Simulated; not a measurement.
# Li$_{2}$Pt: course of a relaxation

Theory: DFT r2SCAN, scalar-relativistic, plane waves, PAW. Run with 500 eV cutoff, 12×12×16 k-mesh, Gaussian smearing of 0.10 eV, no spin polarisation.

What was changed in Li2Pd: Pd → Pt on all its sites, cell and atoms relaxed.

Spin–orbit coupling is left out, which can shift energies with elements as heavy as these.

Command:

```bash
dft run input.yaml --threads 1 --pin off --max-ram 2560MiB --backend cpu --events-out ev --progress --plain --runs-dir out
```

Input:

```yaml
crystal:
  lattice:
    - [4.2068765319, 0.0, 0.0]
    - [-2.103438266, 3.6432619472, 0.0]
    - [0.0, 0.0, 2.6635289669]
  atoms:
    - { symbol: Li, position: [0.3333333333, 0.6666666667, 0.5] }
    - { symbol: Li, position: [0.6666666667, 0.3333333333, 0.5] }
    - { symbol: Pt, position: [0.0, 0.0, 0.0] }
basis:
  ecutwfc: 500
kpoints:
  mp_grid: { grid: [12, 12, 16] }
hamiltonian:
  xc: r2scan
scf:
  occupations: { method: gaussian, width: 0.1 }
output:
  forces: true
  stress: true
  eigenvalues: true
relax:
  adjacent_minimum: "off"
  f_tol: 0.01
  max_steps: 60
  cell: { stress_tol: 0.1 }
```

F is the free energy. Steps run on the plane waves of an earlier cell, but the last one, and at times one on the way, on a freshly chosen basis, so a repeated geometry can differ a little in energy.

Steps:

```tsv
step	F − F(1) (eV)	largest force component (eV/Å)	V (Å³/atom)	P (GPa)
1	0.0000	0.000	13.608	-1.36
2	-0.0021	0.000	13.285	0.71
3	-0.0033	0.000	13.380	-0.05
4	-0.0032	0.000	13.380	-0.05
```

Relaxed structure:

```cif
data_structure
_symmetry_space_group_name_H-M 'P 1'
_symmetry_Int_Tables_number 1
_cell_length_a 4.1853
_cell_length_b 4.1853
_cell_length_c 2.6460
_cell_angle_alpha 90.000
_cell_angle_beta 90.000
_cell_angle_gamma 120.000
_cell_volume 40.14
loop_
_atom_site_label
_atom_site_type_symbol
_atom_site_fract_x
_atom_site_fract_y
_atom_site_fract_z
_atom_site_occupancy
Li1 Li 0.33333 0.66667 0.50000 1
Li2 Li 0.66667 0.33333 0.50000 1
Pt1 Pt 0.00000 0.00000 0.00000 1
```

It takes space group P6/mmm (No. 191, hexagonal). The conventional cell has a = 4.185 Å, b = 4.185 Å, c = 2.646 Å, α = 90.00°, β = 90.00°, γ = 120.00°. Li (site symmetry -6m2) has 5 Li at 2.42 to 2.65 Å and 6 Pt at 2.75 Å as nearest neighbours. Around Pt (site symmetry 6/mmm) lie 2 Pt at 2.65 Å and 12 Li at 2.75 Å.

The run converged. The run took 59 s on 1 thread of Arm Neoverse V1, with other jobs on the host, peak memory 0.52 GiB.